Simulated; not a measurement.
Input file for the program:

Input:
```yaml
crystal:
  lattice:
    - [0.0, 3.71569, 3.71569]
    - [3.71569, 0.0, 3.71569]
    - [3.71569, 3.71569, 0.0]
  atoms:
    - { symbol: Ag, position: [0.75, 0.75, 0.75] }
    - { symbol: Ag, position: [0.5, 0.5, 0.5] }
    - { symbol: Ag, position: [0.125, 0.625, 0.125] }
    - { symbol: Ag, position: [0.125, 0.125, 0.125] }
    - { symbol: Ag, position: [0.625, 0.125, 0.125] }
    - { symbol: Ag, position: [0.125, 0.125, 0.625] }
kpoints:
  mp_grid: { grid: [8, 8, 8] }
basis: { xc_grid: 2 }
hamiltonian:
  xc: pbe
  pseudopotentials: { paw: { folder: ./paw }, kind: paw }
scf:
  occupations: { method: gaussian, width: 0.1 }
relax:
  f_tol: 0.02
  max_steps: 150
  cell: {}
output: { eigenvalues: true }
```

Output (shortened):

```
Pseudopotential: Ag, paw, valence charge 19
Functional definition: PBE
Crystal: 6 atoms, lattice volume = 102.600 Å³
Basis set: ecut = 420 eV, 1989 PW (Γ), exchange–correlation on 72×72×72 points (8 copies of the dense FFT grid, shifted against one another)
Bands: 69, of which v1, the nominal top of the filled ones, is band 57 counted from 1 (56 counted from 0)
Symmetry: 48 space group operations
Space group: Fd-3m (ITA 227), of the structure as read, at distance tolerance 4.7e-5 Å
k-points: 29 of 512
SCF iter   1: F=—  HF=-45543.722373 eV  |F-HF|=—  |Δ(HF+E_count)|=         —  Δρ=6.80e-2  dr2=4.96e0  ethr=3.10e-3  ⟨swp⟩=4.9  Hψ=6193  notcnv=0  defer=35
preconditioner: auto → Kerker (q_TF=auto, 2.777 Å⁻¹)
SCF iter   2: F=—  HF=-45542.545335 eV  |F-HF|=—  |Δ(HF+E_count)|=    1.18e0  Δρ=2.44e-2  dr2=6.26e-1  ethr=3.10e-3  ⟨swp⟩=2.5  Hψ=3595  notcnv=0  defer=164
SCF iter   3: F=—  HF=-45542.387350 eV  |F-HF|=—  |Δ(HF+E_count)|=   1.58e-1  Δρ=9.35e-3  dr2=6.91e-2  ethr=5.49e-4  ⟨swp⟩=2.1  Hψ=2810  notcnv=0  defer=164
SCF iter   4: F=—  HF=-45542.387066 eV  |F-HF|=—  |Δ(HF+E_count)|=   2.84e-4  Δρ=2.11e-3  dr2=2.12e-3  ethr=6.06e-5  ⟨swp⟩=2.1  Hψ=2676  notcnv=0  defer=164
SCF iter   5: F=—  HF=-45542.388106 eV  |F-HF|=—  |Δ(HF+E_count)|=   1.04e-3  Δρ=3.54e-4  dr2=1.23e-4  ethr=1.86e-6  ⟨swp⟩=2.0  Hψ=3430  notcnv=0  defer=164
SCF iter   6: F=—  HF=-45542.388146 eV  |F-HF|=—  |Δ(HF+E_count)|=   3.95e-5  Δρ=1.75e-4  dr2=1.98e-5  ethr=1.08e-7  ⟨swp⟩=2.0  Hψ=2942  notcnv=0  defer=164
SCF iter   7: F=—  HF=-45542.388147 eV  |F-HF|=—  |Δ(HF+E_count)|=   1.51e-6  Δρ=2.30e-5  dr2=4.85e-7  ethr=1.74e-8  ⟨swp⟩=2.0  Hψ=3306  notcnv=0  defer=164
SCF iter   8: F=-45542.388147 eV  HF=-45542.388147 eV  |F-HF|=2.84e-8  |Δ(HF+E_count)|=   1.19e-7  Δρ=6.61e-6  dr2=5.16e-8  ethr=8.77e-11  ⟨swp⟩=9.4  Hψ=9158  notcnv=0
SCF 1 converged in 8 iterations: F = -45542.388147 eV  dr2 = 5.16e-8
relax step   1: F+E_penalty+E_count = -45542.38814742 eV  Δ(F+E_penalty+E_count) = +0.000e0 eV  max|allowed force component| = 2.891e-18 eV/Å  Δτ_max = 0.0000 Å  P = +12.421 GPa  Ω = 102.600 Å³  (8 SCF iters, dr2 threshold 1.00e-7 eV, accepted)
Crystal: 6 atoms, lattice volume = 118.229 Å³
Basis set: ecut = 420 eV, 2277 PW (Γ), exchange–correlation on 72×72×72 points (8 copies of the dense FFT grid, shifted against one another)
iter 1 solved again at ethr=1.80e-4 eV; its pass at ethr=3.10e-3 eV (dr2=2.06e-1 eV) is discarded
SCF iter   1: F=—  HF=-45542.844977 eV  |F-HF|=—  |Δ(HF+E_count)|=         —  Δρ=1.22e-2  dr2=2.13e-1  ethr=1.80e-4  ⟨swp⟩=1.9  Hψ=8689  notcnv=0
preconditioner: auto → Resta (q_TF=auto, 2.712 Å⁻¹)
SCF iter   2: F=—  HF=-45542.789555 eV  |F-HF|=—  |Δ(HF+E_count)|=   5.54e-2  Δρ=4.57e-3  dr2=2.23e-2  ethr=1.80e-4  ⟨swp⟩=2.1  Hψ=2887  notcnv=0
SCF iter   3: F=—  HF=-45542.786192 eV  |F-HF|=—  |Δ(HF+E_count)|=   3.36e-3  Δρ=2.16e-3  dr2=4.12e-3  ethr=1.95e-5  ⟨swp⟩=1.0  Hψ=2001  notcnv=0
SCF iter   4: F=—  HF=-45542.786400 eV  |F-HF|=—  |Δ(HF+E_count)|=   2.08e-4  Δρ=3.49e-4  dr2=8.22e-5  ethr=3.62e-6  ⟨swp⟩=2.9  Hψ=3576  notcnv=0
SCF iter   5: F=—  HF=-45542.786439 eV  |F-HF|=—  |Δ(HF+E_count)|=   3.97e-5  Δρ=1.03e-4  dr2=1.06e-5  ethr=7.21e-8  ⟨swp⟩=2.0  Hψ=3518  notcnv=0
SCF iter   6: F=—  HF=-45542.786439 eV  |F-HF|=—  |Δ(HF+E_count)|=   2.30e-7  Δρ=4.08e-5  dr2=1.97e-6  ethr=9.32e-9  ⟨swp⟩=2.0  Hψ=3111  notcnv=0
SCF iter   7: F=-45542.786439 eV  HF=-45542.786439 eV  |F-HF|=2.96e-8  |Δ(HF+E_count)|=   1.67e-8  Δρ=7.14e-6  dr2=7.52e-8  ethr=5.26e-10  ⟨swp⟩=5.5  Hψ=7565  notcnv=0
SCF 2 converged in 7 iterations: F = -45542.786439 eV  dr2 = 7.52e-8
relax step   2: F+E_penalty+E_count = -45542.78643902 eV  Δ(F+E_penalty+E_count) = -3.983e-1 eV  max|allowed force component| = 1.200e-17 eV/Å  Δτ_max = 0.0000 Å  P = -1.920 GPa  Ω = 118.229 Å³  energy of the carried Pulay correction = -1.006e-2 eV  (7 SCF …
Crystal: 6 atoms, lattice volume = 115.867 Å³
Basis set: ecut = 420 eV, 2229 PW (Γ), exchange–correlation on 72×72×72 points (8 copies of the dense FFT grid, shifted against one another)
iter 1 solved again at ethr=3.89e-6 eV; its pass at ethr=3.10e-3 eV (dr2=4.44e-3 eV) is discarded
SCF iter   1: F=—  HF=-45542.806941 eV  |F-HF|=—  |Δ(HF+E_count)|=         —  Δρ=1.74e-3  dr2=4.11e-3  ethr=3.89e-6  ⟨swp⟩=1.9  Hψ=7996  notcnv=0
preconditioner: auto → Resta (q_TF=auto, 2.721 Å⁻¹)
SCF iter   2: F=—  HF=-45542.805871 eV  |F-HF|=—  |Δ(HF+E_count)|=   1.07e-3  Δρ=6.12e-4  dr2=3.85e-4  ethr=3.61e-6  ⟨swp⟩=2.0  Hψ=2716  notcnv=0
SCF iter   3: F=—  HF=-45542.805794 eV  |F-HF|=—  |Δ(HF+E_count)|=   7.77e-5  Δρ=2.88e-4  dr2=7.13e-5  ethr=3.38e-7  ⟨swp⟩=1.0  Hψ=2001  notcnv=0
SCF iter   4: F=—  HF=-45542.805795 eV  |F-HF|=—  |Δ(HF+E_count)|=   1.15e-6  Δρ=5.01e-5  dr2=1.54e-6  ethr=6.25e-8  ⟨swp⟩=3.0  Hψ=3691  notcnv=0
SCF iter   5: F=-45542.805796 eV  HF=-45542.805796 eV  |F-HF|=3.52e-8  |Δ(HF+E_count)|=   8.67e-7  Δρ=1.07e-5  dr2=1.13e-7  ethr=5.26e-10  ⟨swp⟩=5.2  Hψ=7655  notcnv=0
SCF 3 converged in 5 iterations: F = -45542.805796 eV  dr2 = 1.13e-7
relax step   3: F+E_penalty+E_count = -45542.80579560 eV  Δ(F+E_penalty+E_count) = -1.936e-2 eV  max|allowed force component| = 1.120e-17 eV/Å  Δτ_max = 0.0000 Å  P = -0.488 GPa  Ω = 115.867 Å³  energy of the carried Pulay correction = -8.686e-3 eV  (5 SCF …
Crystal: 6 atoms, lattice volume = 115.084 Å³
iter 1 solved again at ethr=1.37e-7 eV; its pass at ethr=3.10e-3 eV (dr2=1.56e-4 eV) is discarded
SCF iter   1: F=—  HF=-45542.807519 eV  |F-HF|=—  |Δ(HF+E_count)|=         —  Δρ=5.91e-4  dr2=4.75e-4  ethr=1.37e-7  ⟨swp⟩=2.0  Hψ=7659  notcnv=0
preconditioner: auto → Resta (q_TF=auto, 2.724 Å⁻¹)
SCF iter   2: F=—  HF=-45542.807394 eV  |F-HF|=—  |Δ(HF+E_count)|=   1.25e-4  Δρ=2.08e-4  dr2=4.45e-5  ethr=1.37e-7  ⟨swp⟩=2.0  Hψ=3077  notcnv=0
SCF iter   3: F=—  HF=-45542.807387 eV  |F-HF|=—  |Δ(HF+E_count)|=   7.62e-6  Δρ=9.95e-5  dr2=8.58e-6  ethr=1.64e-8  ⟨swp⟩=2.6  Hψ=2903  notcnv=0
SCF iter   4: F=-45542.807387 eV  HF=-45542.807387 eV  |F-HF|=5.84e-8  |Δ(HF+E_count)|=   1.34e-7  Δρ=1.59e-5  dr2=1.59e-7  ethr=2.19e-10  ⟨swp⟩=2.0  Hψ=7805  notcnv=0
SCF 4 converged in 4 iterations: F = -45542.807387 eV  dr2 = 1.59e-7
relax step   4: F+E_penalty+E_count = -45542.80738676 eV  Δ(F+E_penalty+E_count) = -1.591e-3 eV  max|allowed force component| = 1.031e-17 eV/Å  Δτ_max = 0.0000 Å  P = +0.031 GPa  Ω = 115.084 Å³  energy of the carried Pulay correction = -8.220e-3 eV  (4 SCF …
Crystal: 6 atoms, lattice volume = 115.084 Å³
Basis set: ecut = 420 eV, 2229 PW (Γ), exchange–correlation on 80×80×80 points (8 copies of the dense FFT grid, shifted against one another)
iter 1 solved again at ethr=1.70e-8 eV; its pass at ethr=3.10e-3 eV (dr2=1.94e-5 eV) is discarded
SCF iter   1: F=—  HF=-45542.813596 eV  |F-HF|=—  |Δ(HF+E_count)|=         —  Δρ=2.90e-4  dr2=1.48e-5  ethr=1.70e-8  ⟨swp⟩=3.1  Hψ=11552  notcnv=0
preconditioner: auto → Resta (q_TF=auto, 2.724 Å⁻¹)
SCF iter   2: F=—  HF=-45542.813692 eV  |F-HF|=—  |Δ(HF+E_count)|=   9.65e-5  Δρ=1.40e-4  dr2=3.39e-6  ethr=1.30e-8  ⟨swp⟩=2.1  Hψ=3441  notcnv=0
SCF iter   3: F=—  HF=-45542.813731 eV  |F-HF|=—  |Δ(HF+E_count)|=   3.90e-5  Δρ=4.98e-5  dr2=4.47e-7  ethr=2.97e-9  ⟨swp⟩=2.1  Hψ=2929  notcnv=0
SCF iter   4: F=—  HF=-45542.813735 eV  |F-HF|=—  |Δ(HF+E_count)|=   3.91e-6  Δρ=3.37e-6  dr2=5.00e-9  ethr=3.92e-10  ⟨swp⟩=2.0  Hψ=2930  notcnv=0
SCF iter   5: F=—  HF=-45542.813735 eV  |F-HF|=—  |Δ(HF+E_count)|=   7.12e-9  Δρ=5.38e-7  dr2=1.86e-10  ethr=4.39e-12  ⟨swp⟩=2.1  Hψ=3633  notcnv=0
SCF iter   6: F=—  HF=-45542.813735 eV  |F-HF|=—  |Δ(HF+E_count)|=  1.31e-10  Δρ=2.82e-7  dr2=7.41e-11  ethr=1.00e-12  ⟨swp⟩=4.2  Hψ=6480  notcnv=0
SCF iter   7: F=-45542.813735 eV  HF=-45542.813735 eV  |F-HF|=0.00e0  |Δ(HF+E_count)|=    0.00e0  Δρ=9.33e-8  dr2=7.68e-12  ethr=1.00e-12  ⟨swp⟩=3.1  Hψ=5294  notcnv=0
SCF 5 converged in 7 iterations: F = -45542.813735 eV  dr2 = 7.68e-12
relax step   5: F+E_penalty+E_count = -45542.81373497 eV  Δ(F+E_penalty+E_count) = -6.348e-3 eV  max|allowed force component| = 7.493e-18 eV/Å  Δτ_max = 0.0000 Å  P = -0.017 GPa  Ω = 115.084 Å³  stress off target by 1.69e-2 GPa  SCF on the basis re-selected …
basis re-selected at this cell: Δ(F+E_penalty+E_count) = -6.348e-3 eV, ΔP = -0.048 GPa vs the last step
the relaxation is at rest under the 48 symmetry operations that the run kept from its start: a minimum is not shown …
SCF converged after 7 iterations
Free energy (F): -45542.813735 eV
Harris-Foulkes:  -45542.813735 eV  (|F-HF|=0.00e0)
Internal energy: -45542.805841 eV  (E = F + TS)
E sigma→0 (E₀):  -45542.809788 eV
Entropy (-TS):   -0.007894 eV (-1.316 meV/atom)
Fermi energy:    14.876227 eV
--- Per-component energies (eV) ---
  E_band       = -1670.039502
  E_kinetic    = 2804.646853
  E_local      = -13959.673749  (includes V_loc(G=0)·N_el)
  E_nonlocal   = 191.632060
  E_hartree    = 6750.977814
  E_xc         = -951.649473
  E_vxc        = -1204.133934  (∫ρ·V_xc dr)
  E_paw        = -23734.551366  (= ΣΔE_a)
  E_vpaw       = -3004.468885  (= ΣTr[D̂ρ^β])
  E_aug_tail   = 0.002331  (compensation charges beyond the density's cutoff)
  E_ewald      = -16644.190311
  E_smearing   = -0.007894  (= −TS)
  E_closure    = 0.000000  (closes the sum)
  Σ components = -45542.813735   (vs F -45542.813735, Δ=0.00e0)
  [band-id]    e_kinetic+e_local+e_nonlocal+2·e_hartree+e_vxc+e_vpaw+e_augmentation_tail = -1670.039696   (vs E_band -1670.039502, Δ=-1.95e-4)
--- Forces (eV/Å), atoms counted from 1 ---
  atom   1  Ag     0.00000000     0.00000000     0.00000000
  atom   2  Ag     0.00000000     0.00000000     0.00000000
  atom   3  Ag     0.00000000     0.00000000     0.00000000
  atom   4  Ag     0.00000000     0.00000000     0.00000000
  atom   5  Ag     0.00000000     0.00000000     0.00000000
  atom   6  Ag     0.00000000     0.00000000     0.00000000
  max |Σ_I F_I| component: 6.94e-18 eV/Å
--- Stress (GPa, compression-positive) ---
       -0.016892       0.000000       0.000000
        0.000000      -0.016892       0.000000
        0.000000       0.000000      -0.016892
  P = ⅓ Tr σ = -0.0169 GPa (-0.169 kbar)
--- Band table (eV; the first three rows and the last of 29) ---
  k-point 0: bands = ["-77.0817", "-77.0555", "-77.0555", "-77.0555", "-76.6939", "-76.6928", "-40.7651", "-40.6054", "-40.6054", "-40.6054", "-40.5443", "-40.5443", "-40.4656", "-40.4656", "-40.4656", "-40.4559", "-40.4559", "-40.4559", "-40.1770", …
  k-point 1: bands = ["-77.0810", "-77.0563", "-77.0555", "-77.0555", "-76.6939", "-76.6928", "-40.7587", "-40.6047", "-40.6027", "-40.6027", "-40.5429", "-40.5429", "-40.4728", "-40.4672", "-40.4672", "-40.4584", "-40.4584", "-40.4559", "-40.1770", …
  k-point 2: bands = ["-77.0790", "-77.0583", "-77.0555", "-77.0555", "-76.6938", "-76.6929", "-40.7422", "-40.6021", "-40.5962", "-40.5962", "-40.5379", "-40.5379", "-40.4921", "-40.4762", "-40.4762", "-40.4612", "-40.4612", "-40.4559", "-40.1769", …
  k-point 28: bands = ["-77.0686", "-77.0686", "-77.0555", "-77.0555", "-76.6933", "-76.6933", "-40.6591", "-40.6591", "-40.5633", "-40.5633", "-40.5287", "-40.5287", "-40.5136", "-40.5136", "-40.4793", "-40.4793", "-40.4746", "-40.4746", "-40.1775", …
--- Relaxed structure (4 steps of the walk, 4 accepted, 1 SCFs on fresh bases) ---
  F+E_penalty+E_count = -45542.81373497 eV   max|allowed force component| = 7.493e-18 eV/Å   (the final SCF, on the basis selected at the relaxed cell)
  cell:  # Å, volume = 115.0836 Å³
    - [0.0, 3.8606563491275017, 3.8606563491275017]
    - [3.8606563491275017, 0.0, 3.8606563491275017]
    - [3.8606563491275017, 3.8606563491275017, 0.0]
  atoms:
    - { symbol: Ag, position: [0.75, 0.75, 0.75] }
    - { symbol: Ag, position: [0.5, 0.5, 0.5] }
    - { symbol: Ag, position: [0.125, 0.625, 0.125] }
    - { symbol: Ag, position: [0.125, 0.125, 0.125] }
    - { symbol: Ag, position: [0.625, 0.125, 0.125] }
    - { symbol: Ag, position: [0.125, 0.125, 0.625] }
```

Cost: roughly 60 core-seconds on shared cores.

The start of the workflow was typed in or built on a structure type; neither database checked (COD, Materials Project) lists it. It is not the phase usual at ambient conditions (space group No. 225). The PBE relaxation kept the symmetry of its start; its stability against distortions is not shown here. No spin polarisation was allowed. Spin–orbit coupling is left out wherever it is not named.

Potentials: the earlier of the program's two PAW sets.

The program is a plane-wave DFT code.
